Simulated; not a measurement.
Task: Each is relaxed and computed with an electronic-structure code at the PBEsol level (PAW). Which is the only metal?
A. FeSi2, Cmce (Fe on 8f, Fe on 8d, Si on 16g, Si on 16g)
B. SrTiO3, cubic perovskite
C. Ti5Si, R32 (Ti on 6c, Ti on 9d, Si on 3b)
D. Si3N4, Fd-3m (Si on 16c, Si on 8b, N on 32e)

Result: C, Ti5Si, R32 (Ti on 6c, Ti on 9d, Si on 3b). Ti5Si: metal; SrTiO3: gap 1.85 eV (indirect); Si3N4: gap 3.29 eV (indirect); FeSi2: gap 0.74 eV (indirect). Si3N4 in Fd-3m is the high-pressure spinel phase, not the ambient one. Standing as an ambient phase not checked: Ti5Si, R32 (Ti on 6c, Ti on 9d, Si on 3b); FeSi2, Cmce (Fe on 8f, Fe on 8d, Si on 16g, Si on 16g). All cells were relaxed under the symmetry of their starts (and spin orders); stability against distortions was not tested throughout. Rows with no word on spin ran without spin polarisation. Spin–orbit coupling is left out wherever it is not named.

Potentials: the later of the program's two PAW sets.
